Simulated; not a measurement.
SiTe2, SnTe2, PbTe2: one prototype (CdCl2 type), with Si, Sn, Pb on the same site. Each was relaxed with r2SCAN+rVV10 in a PAW code, and the gaps are read on those cells (d direct, i indirect). Simulated, non-magnetic, generated structures, which need not be known phases.

```tsv
compound	a (Å)	c (Å)	gap, PBE (eV)	gap, r2SCAN (eV)
SnTe2	4.176	18.873	none (overlap 0.70)	none (overlap 0.74)
PbTe2	4.254	18.793	none (overlap 0.95)	none (overlap 0.95)
```

Question: Fill in the row for SiTe2.

Answer:
```
compound  a (Å)   c (Å)        gap, PBE (eV)     gap, r2SCAN (eV)
   SiTe2  3.775  20.638  none (overlap 0.77)  none (overlap 0.76)
```
Si has 6 Te at 2.71 Å; Te has 3 Si at 2.71 Å.

Spin-orbit coupling is left out.

Where bands overlap the cell is a metal at that level, and these k meshes limit energies, forces and stress.

Time and hardware: 12 timed runs behind this (inputs of 3 atoms) needed 6.7 s to 4.6 min of wall time each (median 28 s), on 2 threads of various Arm Neoverse and Intel Xeon processors. The hosts were shared, and the program was a development build.
